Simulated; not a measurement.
BaSe:
Space group Fm-3m (No. 225); a = 6.647 Å, b = 6.647 Å, c = 6.647 Å, α = 90.00°, β = 90.00°, γ = 90.00°

| atom | site | symmetry | x | y | z |
|---|---|---|---|---|---|
| Ba | 4a | m-3m | 0.0000 | 0.0000 | 0.0000 |
| Se | 4b | m-3m | 0.5000 | 0.5000 | 0.5000 |
(The calculation used a cell of 2 atoms; values per cell refer to that cell.)

Relaxed with r²SCAN.

### Question
Decompose the optical modes at the zone centre into irreducible representations, and say which are infrared and Raman allowed.

### Answer
Point group m-3m: Γ_opt = T1u. Infrared: T1u. Raman: none.

### Question
Assign frequencies (DFPT, DFT-r²SCAN with PAW potentials; without the LO–TO term).

### Answer
T1u 107 cm⁻¹.

Symmetry was held in the r²SCAN relaxation; phonons on a q-mesh show no instability. Spin–orbit coupling is left out wherever it is not named.

Potentials: the later of the program's two PAW sets.
